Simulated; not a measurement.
SnS (space group Pnma)

```
CELL_PARAMETERS angstrom
     10.98179     0.00000     0.00000
      0.00000     3.95429     0.00000
      0.00000     0.00000     4.18376
ATOMIC_POSITIONS crystal
  Sn 0.11789 0.75000 0.89142
  Sn 0.88211 0.25000 0.10858
  Sn 0.38211 0.25000 0.39142
  Sn 0.61789 0.75000 0.60858
  S  0.85386 0.75000 0.52561
  S  0.14614 0.25000 0.47439
  S  0.64614 0.25000 0.02561
  S  0.35386 0.75000 0.97439
```

The atoms are displaced by Q × the pattern below (from a DFPT mode at Γ, largest move 1; Q in Å), at fixed cell.

```json
[
 {"atom": "Sn1", "x": "-0.907", "y": "0.000", "z": "-0.421"},
 {"atom": "Sn2", "x": "0.907", "y": "0.000", "z": "0.421"},
 {"atom": "Sn3", "x": "-0.907", "y": "0.000", "z": "0.421"},
 {"atom": "Sn4", "x": "0.907", "y": "0.000", "z": "-0.421"},
 {"atom": "S5", "x": "0.801", "y": "0.000", "z": "0.130"},
 {"atom": "S6", "x": "-0.801", "y": "0.000", "z": "-0.130"},
 {"atom": "S7", "x": "0.801", "y": "0.000", "z": "-0.130"},
 {"atom": "S8", "x": "-0.801", "y": "0.000", "z": "0.130"}
]
```

All values below come from LDA (plane waves to 420 eV, PAW, scalar-relativistic). k mesh 3×8×8 (Γ-centred), Fermi-Dirac smearing 0.05 eV. Energies are smeared free energies. SnS was relaxed with its symmetry unable to fall. ΔE is measured from the undisplaced structure.

**Question.** Estimate the ΔE (eV/cell) for Q (Å) = -0.233, 0.047, 0.093, 0.140, 0.187.

**Answer.** 
```tsv
Q (Å)	ΔE (eV/cell)
-0.233	0.298
0.047	0.011
0.093	0.044
0.140	0.102
0.187	0.185
```

(A displaced cell: forces are minus the slopes of the energy, force constants its curvatures, and phonons follow from these.)
